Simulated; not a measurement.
**Lu₃Th**

The computed numbers are results of PBEsol, scalar-relativistic (no spin polarisation) in a plane-wave PAW code at 420 eV, Γ-centred 10×10×4 mesh, 0.05 eV Gaussian smearing. The datasets are the program's generated set soft_2.

```
CELL_PARAMETERS angstrom
3.46341 0.00000 0.00000
-1.73170 2.99940 0.00000
0.00000 0.00000 11.03032
ATOMIC_POSITIONS crystal
Lu 0.00000 0.00000 0.00000
Lu 0.33333 0.66667 0.75667
Lu 0.33333 0.66667 0.24333
Th 0.00000 0.00000 0.50000
```

The chain of runs began from a structure of the Materials Project database, expanded in volume; all values here are this work's own. Such entries can be computed or ordered models and not known phases.

At this volume the pressure is -0.37 GPa; it isn't quite the equilibrium of this level of theory.

The cell has space group P-6m2 (read at 0.01 Å). In it the stress is -0.37, -0.37, -0.38, 0.00, 0.00, 0.00 GPa and the largest force component 0.001 eV/Å. Each change below starts from this cell, without further relaxation. Stress is in GPa, positive in compression, in the order xx, yy, zz, yz, xz, xy; energies are counted from the cell above and are free energies with the smearing's entropy, which match forces and stress in a metal.

Q: What happens when atom 3 (Lu) is moved by 0.20 Å along z?

A: The energy changes by 81.4 meV per cell, and the force on it along the shift is -0.796 eV/Å (−F/u = 3.98 eV/Å²). Stress: -0.11, -0.11, 0.35, 0.00, 0.00, 0.00.
| atom | Fx (eV/Å) | Fy | Fz |
| --- | --- | --- | --- |
| Lu1 | 0.000 | 0.000 | 0.287 |
| Lu2 | 0.000 | 0.000 | 0.130 |
| Lu3 | 0.000 | 0.000 | -0.796 |
| Th4 | 0.000 | 0.000 | 0.379 |
In a harmonic crystal the energy would rise by −½F·u = ½ × 3.98 × 0.20² eV = 79.6 meV, which matches.

Q: What stress follows from an engineering strain of 3 % in zz, atoms carried along?

A: -1.28, -1.28, -3.01, 0.00, 0.00, 0.00 GPa; the energy changes by 37.7 meV per cell.
```tsv
atom	Fx (eV/Å)	Fy	Fz
Lu1	0.000	0.000	0.000
Lu2	0.000	0.000	-0.017
Lu3	0.000	0.000	0.017
Th4	0.000	0.000	0.000
```
The change of the stress over the strain gives a clamped-atom stiffness of about 88 GPa for this component, a secant value that lies under the elastic constant in tension and over it in compression, by several per cent for each per cent of strain.
In a harmonic crystal the energy would rise by V(½Cε² − σ₀ε), with σ₀ the stress of the unstrained cell, = 36.3 meV, close to the run's value; the rest has the sign of the anharmonic part, which a secant stiffness overstates.

For elements this heavy, spin–orbit coupling would shift levels and gaps; it isn't included here.

Cost: 3 timed runs behind this (PBEsol single point; inputs of 4 atoms) took 9 to 44 s of wall time each, on 4 threads (processor not recorded). The program was a development build.
